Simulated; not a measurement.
Total density of states per atom from PBE (plane waves, PAW), in 0.25 eV bins, energy from the Fermi level:

```json
[
 {"E (eV)": "-7.90", "states/eV/atom": "0.21"},
 {"E (eV)": "-7.65", "states/eV/atom": "0.18"},
 {"E (eV)": "-7.40", "states/eV/atom": "0.34"},
 {"E (eV)": "-7.15", "states/eV/atom": "0.21"},
 {"E (eV)": "-6.90", "states/eV/atom": "0.22"},
 {"E (eV)": "-6.65", "states/eV/atom": "0.39"},
 {"E (eV)": "-6.40", "states/eV/atom": "0.14"},
 {"E (eV)": "-6.15", "states/eV/atom": "0.05"},
 {"E (eV)": "-5.90", "states/eV/atom": "0.05"},
 {"E (eV)": "-5.65", "states/eV/atom": "0.05"},
 {"E (eV)": "-5.40", "states/eV/atom": "0.11"},
 {"E (eV)": "-5.15", "states/eV/atom": "0.59"},
 {"E (eV)": "-4.90", "states/eV/atom": "0.56"},
 {"E (eV)": "-4.65", "states/eV/atom": "0.29"},
 {"E (eV)": "-4.40", "states/eV/atom": "0.42"},
 {"E (eV)": "-4.15", "states/eV/atom": "0.32"},
 {"E (eV)": "-3.90", "states/eV/atom": "0.56"},
 {"E (eV)": "-3.65", "states/eV/atom": "0.74"},
 {"E (eV)": "-3.40", "states/eV/atom": "0.63"},
 {"E (eV)": "-3.15", "states/eV/atom": "0.40"},
 {"E (eV)": "-2.90", "states/eV/atom": "0.89"},
 {"E (eV)": "-2.65", "states/eV/atom": "0.64"},
 {"E (eV)": "-2.40", "states/eV/atom": "0.54"},
 {"E (eV)": "-2.15", "states/eV/atom": "0.83"},
 {"E (eV)": "-1.90", "states/eV/atom": "0.67"},
 {"E (eV)": "-1.65", "states/eV/atom": "1.01"},
 {"E (eV)": "-1.40", "states/eV/atom": "0.86"},
 {"E (eV)": "-1.15", "states/eV/atom": "0.94"},
 {"E (eV)": "-0.90", "states/eV/atom": "0.51"},
 {"E (eV)": "-0.65", "states/eV/atom": "0.46"},
 {"E (eV)": "-0.40", "states/eV/atom": "0.23"},
 {"E (eV)": "-0.15", "states/eV/atom": "0.12"},
 {"E (eV)": "0.10", "states/eV/atom": "0.13"},
 {"E (eV)": "0.35", "states/eV/atom": "0.31"},
 {"E (eV)": "0.60", "states/eV/atom": "0.25"},
 {"E (eV)": "0.85", "states/eV/atom": "0.19"},
 {"E (eV)": "1.10", "states/eV/atom": "0.25"},
 {"E (eV)": "1.35", "states/eV/atom": "0.24"},
 {"E (eV)": "1.60", "states/eV/atom": "0.59"},
 {"E (eV)": "1.85", "states/eV/atom": "0.86"},
 {"E (eV)": "2.10", "states/eV/atom": "1.05"},
 {"E (eV)": "2.35", "states/eV/atom": "0.82"},
 {"E (eV)": "2.60", "states/eV/atom": "0.88"},
 {"E (eV)": "2.85", "states/eV/atom": "0.73"},
 {"E (eV)": "3.10", "states/eV/atom": "0.65"},
 {"E (eV)": "3.35", "states/eV/atom": "0.65"},
 {"E (eV)": "3.60", "states/eV/atom": "0.42"},
 {"E (eV)": "3.85", "states/eV/atom": "0.24"},
 {"E (eV)": "4.10", "states/eV/atom": "0.43"},
 {"E (eV)": "4.35", "states/eV/atom": "0.87"},
 {"E (eV)": "4.60", "states/eV/atom": "0.77"},
 {"E (eV)": "4.85", "states/eV/atom": "0.75"}
]
```

Question: Which of these materials gives this?
A. VP4Si2, MA2Z4 (prismatic core, outer Z over the empty site)-type layer
B. V2OS2, V2Se2O-type layer
C. NbGe2P4, MA2Z4 (prismatic core, outer Z over the empty site)-type layer
D. V2NTe2, M2XT2 MXene (fcc sites)-type layer

Answer: A, VP4Si2, MA2Z4 (prismatic core, outer Z over the empty site)-type layer

Space group P-6m2 (MA2Z4 (prismatic core, outer Z over the empty site)-type). The layer was typed in or built on a layer type; whether it exists free-standing was not checked. The cell was relaxed with PBE under the symmetry of its start; its stability against distortions is not shown here. Magnetic state: ferromagnetic, chosen from 2 collinear starts compared on coarse meshes (ties went to the first, and starts can fall back to one state), not a proven ground state. A small band overlap can be real or an error of a semilocal functional.

Potentials: the later of the program's two PAW sets.
